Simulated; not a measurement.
Input file for the program:

Input:
```yaml
crystal:
  lattice:
    - [3.6303862949, 0.0, 0.0]
    - [0.0, 3.6303862949, 0.0]
    - [0.0, 0.0, 3.6303862949]
  atoms:
    - { symbol: Mg, position: [0.0, 0.0, 0.0] }
    - { symbol: Tl, position: [0.5, 0.5, 0.5] }
kpoints:
  mp_grid: { grid: [11, 11, 11] }
hamiltonian:
  xc: r2scan
  pseudopotentials: { kind: paw }
scf:
  occupations: { method: gaussian, width: 0.1 }
relax:
  f_tol: 0.01
  max_steps: 60
  cell: { stress_tol: 0.008 }
output: { eigenvalues: true }
```

Output (shortened):

```
Pseudopotential: Mg, paw, valence charge 10
Pseudopotential: Tl, paw, valence charge 13
Functional definition: r2SCAN
Crystal: 2 atoms, lattice volume = 47.847 Å³
Basis set: ecut = 500 eV, 1213 PW (Γ), exchange–correlation on 108×108×108 points (64 copies of the dense FFT grid, shifted against one another)
Bands: 16, of which v1, the nominal top of the filled ones, is band 12 counted from 1 (11 counted from 0)
Symmetry: 48 space group operations
Space group: Pm-3m (ITA 221), of the structure as read, at distance tolerance 3.6e-5 Å
k-points: 56 of 1331
SCF iter   1: F=—  HF=-13385.055999 eV  |F-HF|=—  |Δ(HF+E_count)|=         —  Δρ=9.22e-3  dr2=4.46e-2  dr2_τ=1.11e-2  ethr=1.77e-3  ⟨swp⟩=5.2  Hψ=4711  notcnv=0
preconditioner: auto → none
SCF iter   2: F=—  HF=-13385.058270 eV  |F-HF|=—  |Δ(HF+E_count)|=   2.27e-3  Δρ=4.29e-3  dr2=1.57e-2  dr2_τ=4.41e-4  ethr=1.94e-4  ⟨swp⟩=3.0  Hψ=2212  notcnv=0  defer=28
SCF iter   3: F=—  HF=-13385.055104 eV  |F-HF|=—  |Δ(HF+E_count)|=   3.17e-3  Δρ=1.02e-3  dr2=3.78e-4  dr2_τ=3.01e-5  ethr=6.82e-5  ⟨swp⟩=2.0  Hψ=1481  notcnv=0  defer=28
SCF iter   4: F=—  HF=-13385.055067 eV  |F-HF|=—  |Δ(HF+E_count)|=   3.72e-5  Δρ=2.50e-4  dr2=4.54e-5  dr2_τ=9.04e-6  ethr=1.64e-6  ⟨swp⟩=2.2  Hψ=1619  notcnv=0  defer=27
SCF iter   5: F=—  HF=-13385.055064 eV  |F-HF|=—  |Δ(HF+E_count)|=   2.93e-6  Δρ=4.84e-5  dr2=1.51e-6  dr2_τ=5.69e-8  ethr=1.97e-7  ⟨swp⟩=2.0  Hψ=1274  notcnv=0  defer=27
SCF iter   6: F=-13385.055065 eV  HF=-13385.055065 eV  |F-HF|=5.62e-9  |Δ(HF+E_count)|=   9.95e-7  Δρ=5.81e-6  dr2=1.90e-8  dr2_τ=6.01e-10  ethr=4.35e-10  ⟨swp⟩=5.4  Hψ=4047  notcnv=0
SCF 1 converged in 6 iterations: F = -13385.055065 eV  dr2 = 1.90e-8
relax step   1: F+E_penalty+E_count = -13385.05506517 eV  Δ(F+E_penalty+E_count) = +0.000e0 eV  max|allowed force component| = 0.0 eV/Å  Δτ_max = 0.0000 Å  P = +0.259 GPa  Ω = 47.847 Å³  (6 SCF iters, dr2 threshold 1.00e-7 eV, accepted)
Crystal: 2 atoms, lattice volume = 48.129 Å³
iter 1 solved again at ethr=1.35e-7 eV; its pass at ethr=3.10e-3 eV (dr2=3.10e-5 eV) is discarded
SCF iter   1: F=—  HF=-13385.054484 eV  |F-HF|=—  |Δ(HF+E_count)|=         —  Δρ=1.98e-4  dr2=2.47e-5  dr2_τ=2.79e-4  ethr=1.35e-7  ⟨swp⟩=2.0  Hψ=5286  notcnv=0
preconditioner: auto → none
SCF iter   2: F=—  HF=-13385.055286 eV  |F-HF|=—  |Δ(HF+E_count)|=   8.03e-4  Δρ=1.05e-4  dr2=2.43e-6  dr2_τ=8.70e-7  ethr=1.07e-7  ⟨swp⟩=2.0  Hψ=1542  notcnv=0
SCF iter   3: F=—  HF=-13385.055287 eV  |F-HF|=—  |Δ(HF+E_count)|=   5.53e-7  Δρ=5.17e-5  dr2=5.75e-7  dr2_τ=2.99e-8  ethr=1.06e-8  ⟨swp⟩=2.1  Hψ=1314  notcnv=0
SCF iter   4: F=-13385.055287 eV  HF=-13385.055287 eV  |F-HF|=4.35e-9  |Δ(HF+E_count)|=   4.40e-7  Δρ=4.30e-6  dr2=1.32e-8  dr2_τ=4.01e-10  ethr=7.30e-10  ⟨swp⟩=5.9  Hψ=4183  notcnv=0
SCF 2 converged in 4 iterations: F = -13385.055287 eV  dr2 = 1.32e-8
relax step   2: F+E_penalty+E_count = -13385.05528737 eV  Δ(F+E_penalty+E_count) = -2.222e-4 eV  max|allowed force component| = 0.0 eV/Å  Δτ_max = 0.0000 Å  P = +0.020 GPa  Ω = 48.129 Å³  energy of the carried Pulay correction = -2.187e-5 eV  (4 SCF iters, …
Crystal: 2 atoms, lattice volume = 48.153 Å³
iter 1 solved again at ethr=1.05e-9 eV; its pass at ethr=3.10e-3 eV (dr2=2.41e-7 eV) is discarded
SCF iter   1: F=—  HF=-13385.055282 eV  |F-HF|=—  |Δ(HF+E_count)|=         —  Δρ=1.88e-5  dr2=1.88e-7  dr2_τ=1.96e-6  ethr=1.05e-9  ⟨swp⟩=2.0  Hψ=5292  notcnv=0
preconditioner: auto → none
SCF iter   2: F=—  HF=-13385.055287 eV  |F-HF|=—  |Δ(HF+E_count)|=   5.44e-6  Δρ=8.66e-6  dr2=1.56e-8  dr2_τ=6.02e-9  ethr=8.16e-10  ⟨swp⟩=2.0  Hψ=1490  notcnv=0
SCF iter   3: F=—  HF=-13385.055287 eV  |F-HF|=—  |Δ(HF+E_count)|=   1.34e-8  Δρ=4.31e-6  dr2=4.33e-9  dr2_τ=2.89e-10  ethr=6.80e-11  ⟨swp⟩=2.3  Hψ=1184  notcnv=0
SCF iter   4: F=-13385.055287 eV  HF=-13385.055287 eV  |F-HF|=3.82e-11  |Δ(HF+E_count)|=   6.95e-9  Δρ=3.85e-7  dr2=8.45e-11  dr2_τ=2.93e-12  ethr=4.37e-12  ⟨swp⟩=3.0  Hψ=3267  notcnv=0
SCF 3 converged in 4 iterations: F = -13385.055287 eV  dr2 = 8.45e-11
relax step   3: F+E_penalty+E_count = -13385.05528705 eV  Δ(F+E_penalty+E_count) = +3.279e-7 eV  max|allowed force component| = 0.0 eV/Å  Δτ_max = 0.0000 Å  P = +0.000 GPa  Ω = 48.153 Å³  energy of the carried Pulay correction = -2.371e-5 eV  (4 SCF iters, …
Crystal: 2 atoms, lattice volume = 48.153 Å³
iter 1 solved again at ethr=4.32e-8 eV; its pass at ethr=3.10e-3 eV (dr2=9.93e-6 eV) is discarded
SCF iter   1: F=—  HF=-13385.055305 eV  |F-HF|=—  |Δ(HF+E_count)|=         —  Δρ=2.30e-6  dr2=3.59e-10  dr2_τ=4.33e-9  ethr=4.32e-8  ⟨swp⟩=3.3  Hψ=7173  notcnv=0
preconditioner: auto → none
SCF iter   2: F=—  HF=-13385.055309 eV  |F-HF|=—  |Δ(HF+E_count)|=   3.23e-6  Δρ=1.18e-6  dr2=1.24e-10  dr2_τ=4.73e-11  ethr=1.56e-12  ⟨swp⟩=2.7  Hψ=1848  notcnv=0
SCF iter   3: F=—  HF=-13385.055309 eV  |F-HF|=—  |Δ(HF+E_count)|=  5.24e-10  Δρ=2.61e-7  dr2=2.08e-11  dr2_τ=9.56e-12  ethr=5.38e-13 (applied; sched 1.00e-12)  ⟨swp⟩=2.0  Hψ=1538  notcnv=0
SCF iter   4: F=—  HF=-13385.055309 eV  |F-HF|=—  |Δ(HF+E_count)|=  1.09e-11  Δρ=6.70e-8  dr2=7.90e-13  dr2_τ=1.98e-13  ethr=9.06e-14 (applied; sched 1.00e-12)  ⟨swp⟩=2.0  Hψ=1314  notcnv=0
SCF iter   5: F=-13385.055309 eV  HF=-13385.055309 eV  |F-HF|=2.00e-11  |Δ(HF+E_count)|=  9.09e-12  Δρ=1.99e-8  dr2=4.59e-14  dr2_τ=1.30e-14  ethr=1.00e-12  ⟨swp⟩=5.0  Hψ=3143  notcnv=0
SCF 4 converged in 5 iterations: F = -13385.055309 eV  dr2 = 4.59e-14
relax step   4: F+E_penalty+E_count = -13385.05530869 eV  Δ(F+E_penalty+E_count) = -2.165e-5 eV  max|allowed force component| = 0.0 eV/Å  Δτ_max = 0.0000 Å  P = +0.000 GPa  Ω = 48.153 Å³  stress off target by 3.88e-4 GPa  SCF on the basis re-selected at this …
basis re-selected at this cell: Δ(F+E_penalty+E_count) = -2.165e-5 eV, ΔP = +0.000 GPa vs the last step
the relaxation is at rest under the 48 symmetry operations that the run kept from its start: a minimum is not shown …
SCF converged after 5 iterations
Stability not checked: this state was not tested for a lower state beside it, because too few of the mixer's solves of this state at the end of the SCF gave a …
Free energy (F): -13385.055309 eV
Harris-Foulkes:  -13385.055309 eV  (|F-HF|=2.00e-11)
Internal energy: -13385.052197 eV  (E = F + TS)
E sigma→0 (E₀):  -13385.053753 eV
Entropy (-TS):   -0.003112 eV (-1.556 meV/atom)
Fermi energy:    9.237534 eV
--- Per-component energies (eV) ---
  E_band       = -358.092697
  E_kinetic    = 410.099517
  E_local      = -2428.046759  (includes V_loc(G=0)·N_el)
  E_nonlocal   = 412.503374
  E_hartree    = 876.954078
  E_xc         = -245.211948
  E_vxc        = -196.425213  (∫ρ·V_xc dr)
  E_paw        = -10489.286867  (= ΣΔE_a)
  E_vpaw       = -325.276253  (= ΣTr[D̂ρ^β])
  E_aug_tail   = 0.000017  (compensation charges beyond the density's cutoff)
  E_vtau       = 15.144458  (kinetic-family band-sum trace: ∫τ·v_τ [+ j·A + Jᵃ·Aᵃ] dr)
  E_ewald      = -1923.077161
  E_core_change = 1.013553  (= ΣΔE_core)
  E_smearing   = -0.003112  (= −TS)
  E_closure    = 0.000000  (closes the sum)
  Σ components = -13385.055309   (vs F -13385.055309, Δ=0.00e0)
  [band-id]    e_kinetic+e_local+e_nonlocal+2·e_hartree+e_vxc+e_vpaw+e_augmentation_tail+e_vtau = -358.092702   (vs E_band -358.092697, Δ=-5.27e-6)
--- Forces (eV/Å), atoms counted from 1 ---
  atom   1  Mg     0.00000000     0.00000000     0.00000000
  atom   2  Tl     0.00000000     0.00000000     0.00000000
  max |Σ_I F_I| component: 0.0 eV/Å
--- Stress (GPa, compression-positive) ---
        0.000388       0.000000       0.000000
        0.000000       0.000388       0.000000
        0.000000       0.000000       0.000388
  P = ⅓ Tr σ = 0.0004 GPa (0.004 kbar)
--- Band table (eV; the first three rows and the last of 56) ---
  k-point 0: bands = ["-70.5343", "-35.6296", "-35.6296", "-35.6296", "-3.0833", "-3.0833", "-2.7150", "-2.7150", "-2.7150", "-0.8870", "11.8064", "11.8064", "11.8064", "13.2538", "14.7436", "14.7436"]
  k-point 1: bands = ["-70.5343", "-35.6299", "-35.6296", "-35.6296", "-3.0803", "-3.0592", "-2.7263", "-2.7263", "-2.7138", "-0.7844", "10.4772", "11.9225", "11.9225", "13.7385", "14.7901", "15.8210"]
  k-point 2: bands = ["-70.5343", "-35.6307", "-35.6295", "-35.6295", "-3.0722", "-2.9972", "-2.7563", "-2.7563", "-2.7106", "-0.4744", "8.6135", "12.2616", "12.2616", "14.0845", "14.9255", "18.0373"]
  k-point 55: bands = ["-70.5340", "-35.6326", "-35.6326", "-35.6326", "-3.0408", "-3.0380", "-3.0380", "-2.5184", "-2.5184", "5.2320", "8.7924", "8.8746", "8.8746", "11.3370", "11.5959", "11.5959"]
--- Relaxed structure (3 steps of the walk, 3 accepted, 1 SCFs on fresh bases) ---
  F+E_penalty+E_count = -13385.05530869 eV   max|allowed force component| = 0.0 eV/Å   (the final SCF, on the basis selected at the relaxed cell)
  cell:  # Å, volume = 48.1527 Å³
    - [3.6380909635782155, 0.0, 0.0]
    - [0.0, 3.6380909635782155, 0.0]
    - [0.0, 0.0, 3.6380909635782155]
  atoms:
    - { symbol: Mg, position: [0.0, 0.0, 2.4124472413124706e-47] }
    - { symbol: Tl, position: [0.5, 0.5, 0.5] }
```

Cost: about 29 core-seconds (a rough figure) on shared cores.

The first step of the workflow began from a Materials Project structure, measured or hypothetical; the Crystallography Open Database files this formula in space group No. 221, but the cells were not matched. Whether it is the stable phase at ambient conditions was not checked. The cell was relaxed with r²SCAN under the symmetry of its start; whether a distortion lowers the energy is not shown. Scalar-relativistic: spin–orbit coupling is off unless named, which matters more the heavier the elements.

Potentials: the later of the program's two PAW sets.

The program is a plane-wave DFT code.
